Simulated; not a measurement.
Relaxed hypothetical Ag (diamond):

```
Ag
1.0
    0.00000     6.21783     6.21783
    3.10891     0.00000     3.10891
    3.10891     3.10891     0.00000
Ag
4
Cartesian
  4.66337   4.66337   4.66337
  4.66337   7.77229   7.77229
  3.10891   3.10891   3.10891
  3.10891   6.21783   6.21783
```

A phonon eigenvector at L = (0.5, 0.0, 0.0) is frozen into this cell: atom i moves by Q times the vector below, so Q is the largest atomic displacement, in Å. The cell is held. It is one choice among 2 degenerate patterns. (q is in reciprocal vectors of the primitive cell; the cell shown is doubled to hold the pattern.)

```csv
atom,x,y,z
Ag1,0.285,-0.520,0.805
Ag2,-0.285,0.520,-0.805
Ag3,0.285,-0.520,0.805
Ag4,-0.285,0.520,-0.805
```

The numbers are results of PBE (plane waves to 420 eV, PAW, scalar-relativistic), not measurements. k mesh 13×13×13 (Γ-centred), Fermi-Dirac smearing 0.05 eV. E stands for the smeared free energy. With partly filled bands, energies and forces of such displacements shift with the k mesh and the smearing. Ag was placed on the diamond prototype; in this space group it isn't among the measured cells at hand, so it is a hypothetical phase, unless it forms under other conditions; the measured ambient cells at hand have space group No. 225. Ag was relaxed with its symmetry unable to fall. ΔE is measured from the undisplaced structure. The last digit holds for this mesh only.

| Q (Å) | ΔE (meV/cell) |
|---|---|
| -0.660 | -100.5 |
| -0.550 | -99.8 |
| -0.440 | withheld |
| -0.330 | -60.9 |
| -0.220 | -31.9 |
| -0.110 | -8.8 |
| 0.000 | 0.0 |
| 0.110 | -8.8 |
| 0.220 | -31.9 |
| 0.330 | -60.9 |
| 0.440 | withheld |
| 0.550 | -99.8 |
| 0.660 | -100.5 |

Problem. Fit an even polynomial form (powers 2, 4, 6) to the given rows and predict ΔE at Q = -0.440.

Solution. Least squares on the 11 given rows: ΔE = (-736.4)·Q² + (1761)·Q⁴ + (-1378)·Q⁶, in meV/cell with Q in Å; root-mean-square residual 0.14 meV/cell. At -0.440 the fit gives -86.6 meV/cell; the calculation gives -85.8 meV/cell, so the interpolation is off by -0.8 (-0.9 %). The quadratic term alone would give -142.6 meV/cell: it is negative, as the undisplaced cell is unstable along this move.

(For displaced atoms, the force is minus the slope of the energy, and its curvature is a force constant, which sets phonon frequencies.)
